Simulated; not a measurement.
Input file for the program:

Input:
```yaml
crystal:
  lattice:
    - [3.3508196284, 0.0, 0.0]
    - [-1.6754098142, 2.9018949217, 0.0]
    - [0.0, 0.0, 5.6373379062]
  atoms:
    - { symbol: Ti, position: [0.0, 0.0, 0.0] }
    - { symbol: S, position: [0.6666666667, 0.3333333333, 0.2527343526] }
    - { symbol: S, position: [0.3333333333, 0.6666666667, 0.7472656474] }
kpoints:
  mp_grid: { grid: [20, 20, 11] }
hamiltonian:
  xc: pbesol
  pseudopotentials: { kind: paw }
scf:
  occupations: { method: fermi_dirac, width: 0.1 }
elastic: { mode: relaxed_ion, stencil: two_point, amplitude: 0.005, f_tol: 0.0005 }
```

Output (shortened):

```
Pseudopotential: Ti, paw, valence charge 12
Pseudopotential: S, paw, valence charge 6
Functional definition: PBEsol
Crystal: 3 atoms, lattice volume = 54.816 Å³
Basis set: ecut = 420 eV, 1099 PW (Γ), exchange–correlation on 48×48×80 points (8 copies of the dense FFT grid, shifted against one another)
Bands: 16, of which v1, the nominal top of the filled ones, is band 12 counted from 1 (11 counted from 0)
Symmetry: 12 space group operations
Space group: P-3m1 (ITA 164), of the structure as read, at distance tolerance 3.8e-5 Å
k-points: 429 of 4400
SCF 1 converged in 11 iterations: F = -4247.755292 eV  dr2 = 4.72e-14
relax step   1: F+E_penalty+E_count = -4247.75529249 eV  Δ(F+E_penalty+E_count) = +0.000e0 eV  max|allowed force component| = 9.214e-3 eV/Å  Δτ_max = 0.0000 Å  (11 SCF iters, accepted)
Crystal: 3 atoms, lattice volume = 54.816 Å³
SCF 2 converged in 11 iterations: F = -4247.755299 eV  dr2 = 6.08e-15
relax step   2: F+E_penalty+E_count = -4247.75529889 eV  Δ(F+E_penalty+E_count) = -6.403e-6 eV  max|allowed force component| = 1.368e-3 eV/Å  Δτ_max = 0.0008 Å  (11 SCF iters, accepted)
Crystal: 3 atoms, lattice volume = 54.816 Å³
SCF 3 converged in 11 iterations: F = -4247.755299 eV  dr2 = 2.97e-19
relax step   3: F+E_penalty+E_count = -4247.75529904 eV  Δ(F+E_penalty+E_count) = -1.443e-7 eV  max|allowed force component| = 6.320e-7 eV/Å  Δτ_max = 0.0001 Å  (11 SCF iters, accepted)
Crystal: 3 atoms, lattice volume = 54.816 Å³
SCF 4 converged in 14 iterations: F = -4247.755299 eV  dr2 = 0.0
Crystal: 3 atoms, lattice volume = 54.542 Å³
Basis set: ecut = 420 eV, 1091 PW (Γ), exchange–correlation on 48×48×80 points (8 copies of the dense FFT grid, shifted against one another)
Symmetry: 4 space group operations
k-points: 1161 of 4400
SCF 5 converged in 11 iterations: F = -4247.754604 eV  dr2 = 8.28e-14
relax step   1: F+E_penalty+E_count = -4247.75460396 eV  Δ(F+E_penalty+E_count) = +0.000e0 eV  max|allowed force component| = 4.593e-2 eV/Å  Δτ_max = 0.0000 Å  (11 SCF iters, accepted)
Crystal: 3 atoms, lattice volume = 54.542 Å³
SCF 6 converged in 9 iterations: F = -4247.754788 eV  dr2 = 2.56e-14
relax step   2: F+E_penalty+E_count = -4247.75478760 eV  Δ(F+E_penalty+E_count) = -1.836e-4 eV  max|allowed force component| = 5.653e-3 eV/Å  Δτ_max = 0.0037 Å  (9 SCF iters, accepted)
Crystal: 3 atoms, lattice volume = 54.542 Å³
SCF 7 converged in 7 iterations: F = -4247.754792 eV  dr2 = 2.30e-14
relax step   3: F+E_penalty+E_count = -4247.75479154 eV  Δ(F+E_penalty+E_count) = -3.942e-6 eV  max|allowed force component| = 2.189e-3 eV/Å  Δτ_max = 0.0005 Å  (7 SCF iters, accepted)
Crystal: 3 atoms, lattice volume = 54.542 Å³
SCF 8 converged in 7 iterations: F = -4247.754792 eV  dr2 = 2.36e-14
relax step   4: F+E_penalty+E_count = -4247.75479228 eV  Δ(F+E_penalty+E_count) = -7.375e-7 eV  max|allowed force component| = 1.719e-5 eV/Å  Δτ_max = 0.0003 Å  (7 SCF iters, accepted)
Crystal: 3 atoms, lattice volume = 54.542 Å³
SCF 9 converged in 12 iterations: F = -4247.754792 eV  dr2 = 2.29e-18
Crystal: 3 atoms, lattice volume = 55.090 Å³
SCF 10 converged in 11 iterations: F = -4247.754424 eV  dr2 = 6.00e-14
relax step   1: F+E_penalty+E_count = -4247.75442419 eV  Δ(F+E_penalty+E_count) = +0.000e0 eV  max|allowed force component| = 4.470e-2 eV/Å  Δτ_max = 0.0000 Å  (11 SCF iters, accepted)
Crystal: 3 atoms, lattice volume = 55.090 Å³
SCF 11 converged in 9 iterations: F = -4247.754606 eV  dr2 = 3.31e-14
relax step   2: F+E_penalty+E_count = -4247.75460624 eV  Δ(F+E_penalty+E_count) = -1.820e-4 eV  max|allowed force component| = 1.949e-3 eV/Å  Δτ_max = 0.0038 Å  (9 SCF iters, accepted)
Crystal: 3 atoms, lattice volume = 55.090 Å³
SCF 12 converged in 11 iterations: F = -4247.754607 eV  dr2 = 6.44e-19
relax step   3: F+E_penalty+E_count = -4247.75460660 eV  Δ(F+E_penalty+E_count) = -3.603e-7 eV  max|allowed force component| = 6.310e-6 eV/Å  Δτ_max = 0.0002 Å  (11 SCF iters, accepted)
Crystal: 3 atoms, lattice volume = 55.090 Å³
SCF 13 converged in 12 iterations: F = -4247.754607 eV  dr2 = 1.94e-18
Crystal: 3 atoms, lattice volume = 54.542 Å³
SCF 14 converged in 11 iterations: F = -4247.754678 eV  dr2 = 6.96e-14
relax step   1: F+E_penalty+E_count = -4247.75467786 eV  Δ(F+E_penalty+E_count) = +0.000e0 eV  max|allowed force component| = 8.519e-2 eV/Å  Δτ_max = 0.0000 Å  (11 SCF iters, accepted)
Crystal: 3 atoms, lattice volume = 54.542 Å³
SCF 15 converged in 9 iterations: F = -4247.755232 eV  dr2 = 6.24e-14
relax step   2: F+E_penalty+E_count = -4247.75523199 eV  Δ(F+E_penalty+E_count) = -5.541e-4 eV  max|allowed force component| = 7.790e-4 eV/Å  Δτ_max = 0.0066 Å  (9 SCF iters, accepted)
Crystal: 3 atoms, lattice volume = 54.542 Å³
SCF 16 converged in 10 iterations: F = -4247.755232 eV  dr2 = 1.22e-18
relax step   3: F+E_penalty+E_count = -4247.75523204 eV  Δ(F+E_penalty+E_count) = -4.658e-8 eV  max|allowed force component| = 3.171e-6 eV/Å  Δτ_max = 0.0001 Å  (10 SCF iters, accepted)
Crystal: 3 atoms, lattice volume = 54.542 Å³
SCF 17 converged in 12 iterations: F = -4247.755232 eV  dr2 = 1.87e-18
Crystal: 3 atoms, lattice volume = 55.090 Å³
SCF 18 converged in 11 iterations: F = -4247.754545 eV  dr2 = 5.33e-14
relax step   1: F+E_penalty+E_count = -4247.75454482 eV  Δ(F+E_penalty+E_count) = +0.000e0 eV  max|allowed force component| = 8.455e-2 eV/Å  Δτ_max = 0.0000 Å  (11 SCF iters, accepted)
Crystal: 3 atoms, lattice volume = 55.090 Å³
SCF 19 converged in 9 iterations: F = -4247.755102 eV  dr2 = 7.63e-14
relax step   2: F+E_penalty+E_count = -4247.75510196 eV  Δ(F+E_penalty+E_count) = -5.571e-4 eV  max|allowed force component| = 1.165e-3 eV/Å  Δτ_max = 0.0065 Å  (9 SCF iters, accepted)
Crystal: 3 atoms, lattice volume = 55.090 Å³
SCF 20 converged in 11 iterations: F = -4247.755102 eV  dr2 = 2.98e-19
relax step   3: F+E_penalty+E_count = -4247.75510207 eV  Δ(F+E_penalty+E_count) = -1.053e-7 eV  max|allowed force component| = 4.999e-6 eV/Å  Δτ_max = 0.0001 Å  (11 SCF iters, accepted)
Crystal: 3 atoms, lattice volume = 55.090 Å³
SCF 21 converged in 12 iterations: F = -4247.755102 eV  dr2 = 8.51e-19
Crystal: 3 atoms, lattice volume = 54.816 Å³
SCF 22 converged in 10 iterations: F = -4247.754931 eV  dr2 = 8.86e-15
relax step   1: F+E_penalty+E_count = -4247.75493114 eV  Δ(F+E_penalty+E_count) = +0.000e0 eV  max|allowed force component| = 4.591e-2 eV/Å  Δτ_max = 0.0000 Å  (10 SCF iters, accepted)
Crystal: 3 atoms, lattice volume = 54.816 Å³
SCF 23 converged in 8 iterations: F = -4247.755183 eV  dr2 = 2.78e-14
relax step   2: F+E_penalty+E_count = -4247.75518322 eV  Δ(F+E_penalty+E_count) = -2.521e-4 eV  max|allowed force component| = 1.976e-2 eV/Å  Δτ_max = 0.0038 Å  (8 SCF iters, accepted)
Crystal: 3 atoms, lattice volume = 54.816 Å³
SCF 24 converged in 8 iterations: F = -4247.755240 eV  dr2 = 1.80e-14
relax step   3: F+E_penalty+E_count = -4247.75524027 eV  Δ(F+E_penalty+E_count) = -5.704e-5 eV  max|allowed force component| = 7.949e-4 eV/Å  Δτ_max = 0.0028 Å  (8 SCF iters, accepted)
Crystal: 3 atoms, lattice volume = 54.816 Å³
SCF 25 converged in 6 iterations: F = -4247.755240 eV  dr2 = 9.63e-14
relax step   4: F+E_penalty+E_count = -4247.75524032 eV  Δ(F+E_penalty+E_count) = -5.851e-8 eV  max|allowed force component| = 2.268e-6 eV/Å  Δτ_max = 0.0001 Å  (6 SCF iters, accepted)
Crystal: 3 atoms, lattice volume = 54.816 Å³
SCF 26 converged in 11 iterations: F = -4247.755240 eV  dr2 = 2.81e-18
Crystal: 3 atoms, lattice volume = 54.816 Å³
SCF 27 converged in 10 iterations: F = -4247.754928 eV  dr2 = 1.43e-14
relax step   1: F+E_penalty+E_count = -4247.75492804 eV  Δ(F+E_penalty+E_count) = +0.000e0 eV  max|allowed force component| = 4.649e-2 eV/Å  Δτ_max = 0.0000 Å  (10 SCF iters, accepted)
Crystal: 3 atoms, lattice volume = 54.816 Å³
SCF 28 converged in 8 iterations: F = -4247.755239 eV  dr2 = 5.96e-14
relax step   2: F+E_penalty+E_count = -4247.75523923 eV  Δ(F+E_penalty+E_count) = -3.112e-4 eV  max|allowed force component| = 1.151e-3 eV/Å  Δτ_max = 0.0068 Å  (8 SCF iters, accepted)
Crystal: 3 atoms, lattice volume = 54.816 Å³
SCF 29 converged in 11 iterations: F = -4247.755239 eV  dr2 = 2.91e-19
relax step   3: F+E_penalty+E_count = -4247.75523938 eV  Δ(F+E_penalty+E_count) = -1.486e-7 eV  max|allowed force component| = 9.974e-6 eV/Å  Δτ_max = 0.0001 Å  (11 SCF iters, accepted)
Crystal: 3 atoms, lattice volume = 54.816 Å³
SCF 30 converged in 12 iterations: F = -4247.755239 eV  dr2 = 1.13e-18
SCF converged after 14 iterations
Stability not checked: this state was not tested for a lower state beside it, because too few of the mixer's solves of this state at the end of the SCF gave a …
Free energy (F): -4247.755299 eV
Harris-Foulkes:  -4247.755299 eV  (|F-HF|=1.82e-12)
Internal energy: -4247.734857 eV  (E = F + TS)
E sigma→0 (E₀):  -4247.745078 eV
Entropy (-TS):   -0.020442 eV (-6.814 meV/atom)
Fermi energy:    8.278408 eV
--- Per-component energies (eV) ---
  E_band       = -200.890550
  E_kinetic    = 486.147858
  E_local      = -1531.092977  (includes V_loc(G=0)·N_el)
  E_nonlocal   = 64.522063
  E_hartree    = 627.917956
  E_xc         = -290.097386
  E_vxc        = -297.768000  (∫ρ·V_xc dr)
  E_paw        = -2189.652821  (= ΣΔE_a)
  E_vpaw       = -178.535531  (= ΣTr[D̂ρ^β])
  E_aug_tail   = 0.000125  (compensation charges beyond the density's cutoff)
  E_ewald      = -1415.742958
  E_core_change = 0.263283  (= ΣΔE_core)
  E_smearing   = -0.020442  (= −TS)
  E_closure    = 0.000000  (closes the sum)
  Σ components = -4247.755299   (vs F -4247.755299, Δ=0.00e0)
--- Forces (eV/Å), atoms counted from 1 ---
  atom   1  Ti     0.00000000     0.00000000     0.00000000
  atom   2  S      0.00000000     0.00000000    -0.00000063
  atom   3  S      0.00000000     0.00000000     0.00000063
  max |Σ_I F_I| component: 0.0 eV/Å
--- Stress (GPa, compression-positive) ---
       -0.056595       0.000000       0.000000
        0.000000      -0.056595       0.000000
        0.000000       0.000000      -0.040841
  P = ⅓ Tr σ = -0.0513 GPa (-0.513 kbar)
--- Band table (eV; the first three rows and the last of 429) ---
  k-point 0: bands = ["-48.8827", "-25.2376", "-25.1811", "-25.1811", "-5.6419", "-3.8232", "2.6913", "5.5792", "5.5792", "8.3512", "8.5456", "8.5456", "8.8837", "8.8837", "9.2017", "11.9544"]
  k-point 1: bands = ["-48.8827", "-25.2376", "-25.1811", "-25.1811", "-5.6188", "-3.8684", "2.7800", "5.5830", "5.5830", "8.0815", "8.5286", "8.5286", "8.8824", "8.8824", "9.3603", "11.9822"]
  k-point 2: bands = ["-48.8827", "-25.2377", "-25.1811", "-25.1811", "-5.5515", "-3.9934", "3.0341", "5.5933", "5.5933", "7.5336", "8.4839", "8.4839", "8.8783", "8.8783", "9.5952", "12.0567"]
  k-point 428: bands = ["-48.8649", "-25.3015", "-25.2840", "-25.2005", "-3.5914", "-3.5368", "3.6773", "3.7591", "4.4561", "5.1589", "6.0337", "6.1292", "9.5894", "9.8928", "9.9366", "12.0511"]
--- Elastic constants: 3 strain directions × 2 members + reference (group order 12) ---
  dense FFT box of the reference and of every strained cell: 24×24×40
  strains applied: 11, 33, 23; error gains …
  reference relaxed by the batch: 3 steps …
  largest displacement 7.1e-4 Å; the constants are those of the deck's cell at these positions:
  atoms:
    - { symbol: Ti, position: [0.0, 0.0, 0.0] }
    - { symbol: S, position: [0.6666666666666665, 0.3333333333333333, 0.25286041904854584] }
    - { symbol: S, position: [0.3333333333333333, 0.6666666666666666, 0.7471395809514542] }
  C = ∂σ_k/∂η_j (tension-positive GPa; Voigt order 11 22 33 23 13 12):
       140.235     26.718      7.467      2.983      0.000      0.000
        26.718    140.235      7.467     -2.983      0.000      0.000
         7.477      7.477     30.860      0.000      0.000      0.000
         2.988     -2.988      0.000     13.868      0.000      0.000
         0.000      0.000      0.000      0.000     13.868      2.988
         0.000      0.000      0.000      0.000      2.983     56.759
  reference stress σ⁰ (GPa):      0.057      0.057      0.041      0.000      0.000      0.000
  moduli (Voigt/Reuss/Hill, GPa): K = 43.85/25.36/34.60   G = 34.88/21.39/28.14   E = 66.41   ν = 0.180
  mechanically stable: yes (min eigenvalue of sym C = 13.66 GPa)
  strain η (Voigt 11):  stress-route row diagonal C_11 = 140.24 GPa, energy-path curvature d²(F+E_count+ΔE)/dδ²/Ω₀ = 140.23 GPa
         δ    σ_11 (GPa)             F (eV)   n_scf  n_hpsi   n_pw
    -5.000e-3      -0.6528       -4247.7547923      12  412279   1092   relax 4 steps, max|allowed force component| 1.72e-5 eV/Å
     5.000e-3       0.7495       -4247.7546066      12  401443   1100   relax 3 steps, max|allowed force component| 6.31e-6 eV/Å
  strain η (Voigt 33):  stress-route row diagonal C_33 = 30.86 GPa, energy-path curvature d²(F+E_count+ΔE)/dδ²/Ω₀ = 30.83 GPa
         δ    σ_33 (GPa)             F (eV)   n_scf  n_hpsi   n_pw
    -5.000e-3      -0.1233       -4247.7552320      12  145615   1099   relax 3 steps, max|allowed force component| 3.17e-6 eV/Å
     5.000e-3       0.1853       -4247.7551021      12  148252   1111   relax 3 steps, max|allowed force component| 5.00e-6 eV/Å
  strain η (Voigt 23):  stress-route row diagonal C_44 = 13.87 GPa, energy-path curvature d²(F+E_count+ΔE)/dδ²/Ω₀ = 13.85 GPa
         δ    σ_23 (GPa)             F (eV)   n_scf  n_hpsi   n_pw
    -5.000e-3      -0.0686       -4247.7552403      11  392576   1099   relax 4 steps, max|allowed force component| 2.27e-6 eV/Å
     5.000e-3       0.0701       -4247.7552394      12  401887   1099   relax 3 steps, max|allowed force component| 9.97e-6 eV/Å
```

Cost: about 15 core-minutes (a rough figure) on shared cores.

Symmetry was held in the PBEsol relaxation; of distortions, only those at the zone centre were tested. The run is not spin-polarised. A crystal of weakly bound layers computed without a dispersion correction: the cell and the soft elastic constants depend strongly on that. As this level gives no gap, shear constants depend on the k-mesh and smearing (Fermi–Dirac, 0.1 eV here).

Potentials: the later of the program's two PAW sets.

The program is a plane-wave DFT code.
